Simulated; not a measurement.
Al$_{2}$O$_{3}$:
Space group R3m, hexagonal axes (No. 160); a = 2.9882 Å, b = 2.9882 Å, c = 17.1533 Å, α = 90.00°, β = 90.00°, γ = 120.00°

```tsv
atom	site	symmetry	x	y	z
Al	3a	3m	0.0000	0.0000	0.1930
Al	3a	3m	0.0000	0.0000	0.6933
O	3a	3m	0.0000	0.0000	0.0281
O	3a	3m	0.0000	0.0000	0.5821
O	3a	3m	0.0000	0.0000	0.8064
```
(The calculation used a cell of 5 atoms; values per cell refer to that cell.)

Relaxed at zero pressure with the unnamed program at the LDA level (PAW).

Task: The volume is raised by 6 % and shape and atoms relax at that volume. What pressure results, and how do the axes share the change?

Result: -12.1 GPa; a 1.7 %, b 1.7 %, c 2.4 %; the energy rises by 21 meV/atom.

Task: The gap sampled on the k-mesh is 4.36 eV before. And after?

Result: 3.86 eV.

Task: Give the new structure.

Result: 
Space group R3m, hexagonal axes (No. 160); a = b = 3.0401 Å, c = 17.5668 Å, α = β = 90.00°, γ = 120.00°

| atom | site | symmetry | x | y | z |
|---|---|---|---|---|---|
| Al | 3a | 3m | 0.0000 | 0.0000 | 0.1930 |
| Al | 3a | 3m | 0.0000 | 0.0000 | 0.6931 |
| O | 3a | 3m | 0.0000 | 0.0000 | 0.0282 |
| O | 3a | 3m | 0.0000 | 0.0000 | 0.5820 |
| O | 3a | 3m | 0.0000 | 0.0000 | 0.8068 |

The phase is kept; no other phase was compared at this pressure.

The first step of the workflow began from a Materials Project structure, measured or hypothetical; the Crystallography Open Database copy checked does not list it. It is not the phase usual at ambient conditions (space group No. 167). The cell was relaxed with LDA under the symmetry of its start; of distortions, only those at the zone centre were tested.

Potentials: the later of the program's two PAW sets.
